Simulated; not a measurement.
Relaxation of a generated cell, NiSb placed in the CoSn structure type; 6 atoms in the cell, which starts as P6/mmm (No. 191), hP6; a = b = 5.2645 Å, c = 4.2480 Å, α = β = 90.00°, γ = 120.00°. Level of theory: PBEsol (plane waves to 420 eV, PAW, scalar-relativistic). Γ-centred k-mesh 7×7×8 on the run's cell (coarser than for final values), Fermi–Dirac smearing 0.05 eV. This is the first round of the run. Spin-polarised start, with parallel moments on Ni.

The optimiser's lines from the output (shortened; P is positive under compression):

```
relax step   1: F+E_penalty+E_count = -36639.79369220 eV  Δ(F+E_penalty+E_count) = +0.000e0 eV  max|allowed force component| = 1.542e-17 eV/Å  Δτ_max = 0.0000 Å  P = +1.774 GPa  Ω = 101.959 Å³  (16 SCF iters, dr2 threshold 1.00e-7 eV, accepted)
relax step   2: F+E_penalty+E_count = -36639.84045879 eV  Δ(F+E_penalty+E_count) = -4.677e-2 eV  max|allowed force component| = 1.110e-16 eV/Å  Δτ_max = 0.0000 Å  P = -0.387 GPa  Ω = 103.678 Å³  (9 SCF iters, dr2 threshold 6.00e-7 eV, accepted)
relax step   3: F+E_penalty+E_count = -36639.85375654 eV  Δ(F+E_penalty+E_count) = -1.330e-2 eV  max|allowed force component| = 9.098e-17 eV/Å  Δτ_max = 0.0000 Å  P = +1.233 GPa  Ω = 102.488 Å³  (9 SCF iters, dr2 threshold 6.00e-7 eV, accepted)
relax step   4: F+E_penalty+E_count = -36639.85948031 eV  Δ(F+E_penalty+E_count) = -5.724e-3 eV  max|allowed force component| = 1.449e-16 eV/Å  Δτ_max = 0.0000 Å  P = -0.025 GPa  Ω = 103.445 Å³  (9 SCF iters, dr2 threshold 6.00e-7 eV, accepted)
relax step   5: F+E_penalty+E_count = -36639.85955272 eV  Δ(F+E_penalty+E_count) = -7.241e-5 eV  max|allowed force component| = 8.172e-17 eV/Å  Δτ_max = 0.0000 Å  P = -0.001 GPa  Ω = 103.438 Å³  (7 SCF iters, dr2 threshold 4.38e-8 eV, accepted)
relax step   6: F+E_penalty+E_count = -36639.85999658 eV  Δ(F+E_penalty+E_count) = -4.439e-4 eV  max|allowed force component| = 8.172e-17 eV/Å  Δτ_max = 0.0000 Å  P = -0.000 GPa  Ω = 103.438 Å³  stress off target by 9.03e-4 GPa  SCF on the basis re-selected at this cell (its energy is not comparable with the rows above)  (11 SCF iters)
```

From the first to the last row the energy changes by -0.01 eV/atom and the volume by +1.5 %. The last row is marked as not comparable with the walk above it, whose basis was carried along; it does compare with step 1, since both stand on a basis selected at the nominal cutoff for their own cell.

Later rounds, restarted from the end of this one on a renewed k-mesh, logged 5 more steps and released under 0.01 eV/atom more. The final structure after all rounds: P6/mmm (No. 191), hP6, AFLOW prototype AB_hP6_191_f_ad (B35, as in CoSn); a = b = 5.395 Å, c = 4.102 Å, α = β = 90.00°, γ = 120.00°. Between re-selections the logged energies stand on a plane-wave basis carried along with the cell. No spin polarisation in the result: the starting moments vanished. The relaxed primitive cell holds an odd number of electrons. A magnetic state may lie lower.

The run could not lose the symmetry of its start; a randomly shaken copy of 12 atoms returns to this structure.

All atoms sit on sites fixed by symmetry, so only the cell could relax.

The relaxed structure here is a generated cell of NiSb: the first start was made by placing the elements on the sites of a structure type, and the end was not matched to a known phase here, so it may be hypothetical.
